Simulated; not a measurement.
TiPbO3 (cubic perovskite), relaxed and computed with several functionals (plane waves, PAW).

```
functional  a (Å)  gap (eV)  ΔH_f (eV/atom)  B₀ by P(V) fit (GPa)  K_Hill (GPa)  G_Hill (GPa)    ε∞  highest Γ mode, no LO–TO term (cm⁻¹)  Θ_D (K)
----------  -----  --------  --------------  --------------------  ------------  ------------  ----  ------------------------------------  -------
PBE         3.967      1.66           -2.25                   173           173          90.9  8.50                                   460      480
LDA         3.884      1.51           -2.43                   206           206           105  8.58                                   504      512
r²SCAN      3.935      1.92           -2.49                   193           193           103  7.59                                   485      509
```

Not the usual ambient phase: TiPbO3, cubic perovskite. Unstable at this level: TiPbO3, cubic perovskite with PBE; TiPbO3, cubic perovskite with LDA; TiPbO3, cubic perovskite with r²SCAN. All cells were relaxed under the symmetry of their starts (and spin orders); stability against distortions was not tested throughout. Rows with no word on spin ran without spin polarisation. Scalar-relativistic: spin–orbit coupling is off unless named, which matters more the heavier the elements.

Potentials: the later of the program's two PAW sets.

The program is a plane-wave DFT code.

Formation energies count from the lowest solids of the elements computed at the same level, not from gases.
